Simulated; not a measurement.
Consider the following.

InTe:
```
InTe
1.0
    0.00000     3.14310     3.14310
    3.14310     0.00000     3.14310
    3.14310     3.14310     0.00000
In Te
1 1
Direct
  0.00000   0.00000   0.00000
  0.50000   0.50000   0.50000
```

This is the PBE-relaxed structure.

All from the unnamed program at the PBE level (PAW), unless another level is named. Estimate the electronic character.

metallic (no gap).

What about the formation energy from the elements (no fitted shifts)?

-0.30 eV/atom.

And the density of states at the Fermi level?

0.55 states/eV per atom (mean over ±0.08 eV).

Space group Fm-3m (rock salt). The workflow started from an entry of the Crystallography Open Database (COD). Its standing as an ambient phase is unchecked. The cell was relaxed with PBE under the symmetry of its start; its stability against distortions is not shown here. With an odd number of electrons in the cell and no spin polarisation, the count alone makes it a metal. The references are the lowest solids computed at this level, not always the standard phases. Scalar-relativistic: spin–orbit coupling is off unless named, which matters more the heavier the elements.

Potentials: the later of the program's two PAW sets.
